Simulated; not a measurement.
The relaxed structure here is a generated cell of WC: the first start was made by a random draw of sites in a space group, and the end was not matched to a known phase here, so it may be hypothetical. Known forms of WC include space group No. 187.

The end point of a relaxation of WC. Method: PBEsol (plane waves to 420 eV, PAW, scalar-relativistic).

```
CELL_PARAMETERS angstrom
      0.00000     6.52414     2.99179
      1.82694     0.00000     2.99179
      1.82694     6.52414     0.00000
ATOMIC_POSITIONS crystal
  C  0.56972 0.56972 0.93028
  C  0.06972 0.06972 0.43028
  C  0.86415 0.86415 0.13585
  W  0.65846 0.97738 0.02262
  W  0.97738 0.65846 0.34154
  W  0.19940 0.19940 0.80060
```

### Question
Determine the symmetry and give the standard cell with its independent sites.

### Answer
Space group Fmm2 (No. 42); a = 3.6539 Å, b = 13.0483 Å, c = 5.9836 Å, α = β = γ = 90.00°

```json
[
 {"atom": "C", "site": "8b", "symmetry": "..2", "x": "0.2500", "y": "0.2500", "z": "0.0697"},
 {"atom": "C", "site": "4a", "symmetry": "mm2", "x": "0.0000", "y": "0.0000", "z": "0.8642"},
 {"atom": "W", "site": "8c", "symmetry": "m..", "x": "0.0000", "y": "0.3405", "z": "0.3179"},
 {"atom": "W", "site": "4a", "symmetry": "mm2", "x": "0.0000", "y": "0.0000", "z": "0.1994"}
]
```

### Question
Give the shortest distances between elements (the closest pairs, up to four, under 3.6 Å).

### Answer
C–C 1.83 Å; C–W 2.01 Å; W–W 2.86 Å.

| Item | Value |
|---|---|
| Volume per atom | 11.89 Å³ |
| Density | 13.68 g/cm³ |
| Band gap | zero (metallic) |
| Density of states at the Fermi level | about 0.50 states/eV/atom (0.05 eV Fermi–Dirac broadening, 15×15×15 k-mesh) |

No spin polarisation in the result.

The run could not lower the symmetry of its start; a shaken copy of this end point relaxes with PBEsol to C2/m (No. 12), 0.28 eV/atom lower.
